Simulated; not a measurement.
The relaxed structure here is a generated cell of WS2: the first start was made by placing the elements on the sites of a structure type, and the end was not matched to a known phase here, so it may be hypothetical. Known forms of WS2 include space group No. 194.

A relaxed structure of WS2. Space group Pa-3 (No. 205). The numbers are results of r2SCAN (plane waves to 500 eV, PAW, scalar-relativistic), not measurements.

Space group Pa-3 (No. 205); a = 5.899 Å, b = 5.899 Å, c = 5.899 Å, α = 90.00°, β = 90.00°, γ = 90.00°

```tsv
atom	site	symmetry	x	y	z
W	4a	.-3.	0.0000	0.0000	0.0000
S	8c	.3.	0.3569	0.3569	0.3569
```

```yaml
volume_per_atom: 17.11 Å³
density: 8.02 g/cm³
band_gap: zero (metallic)
Density of states at the Fermi level: about 1.2 states/eV/atom (0.05 eV Fermi–Dirac broadening, 7×7×7 k-mesh)
shortest_distances: S–W 2.42 Å; S–S 2.92 Å
k-mesh: 7×7×7
```

Band energies at high-symmetry points (eV from the Fermi level; labels of this space group; no spin-orbit coupling), from −5 eV up to 2.9 eV:

```json
[
 {"point": "Γ", "energies": "-4.57 -4.57 -4.41 -4.41 -4.41 -2.28 -2.21 -2.04 -2.04 -2.04 -1.00 -1.00 -1.00 -0.38 -0.38 -0.01 -0.01 -0.01 0.03 0.03 0.03 0.57 1.42 1.42 1.42"},
 {"point": "X", "energies": "-4.53 -4.53 -4.45 -4.45 -3.80 -3.80 -3.06 -3.06 -2.74 -2.74 -1.89 -1.89 -0.92 -0.92 -0.07 -0.07 -0.02 -0.02 0.36 0.36 0.78 0.78 1.14 1.14 1.42 1.42"},
 {"point": "M", "energies": "-4.70 -4.70 -4.70 -4.70 -3.62 -3.62 -3.62 -3.62 -3.19 -3.19 -3.19 -3.19 -1.86 -1.86 -1.86 -1.86 -0.12 -0.12 -0.12 -0.12 0.30 0.30 0.30 0.30 1.74 1.74 1.74 1.74"},
 {"point": "R", "energies": "-4.37 -4.37 -4.37 -4.37 -3.24 -3.24 -3.24 -3.24 -2.69 -2.69 -2.69 -2.69 -2.43 -2.43 -2.43 -2.43 -1.19 -1.19 -1.19 -1.19 -0.20 -0.20 -0.20 -0.20 2.69 2.69 2.69 2.69"},
 {"point": "X1", "energies": "-4.53 -4.53 -4.45 -4.45 -3.80 -3.80 -3.06 -3.06 -2.74 -2.74 -1.89 -1.89 -0.92 -0.92 -0.07 -0.07 -0.02 -0.02 0.36 0.36 0.78 0.78 1.14 1.14 1.42 1.42"}
]
```

No spin polarisation in the result. A magnetic state may lie lower.

The run could not lose the symmetry of its start: the end is stationary, and may be a saddle point rather than a minimum.
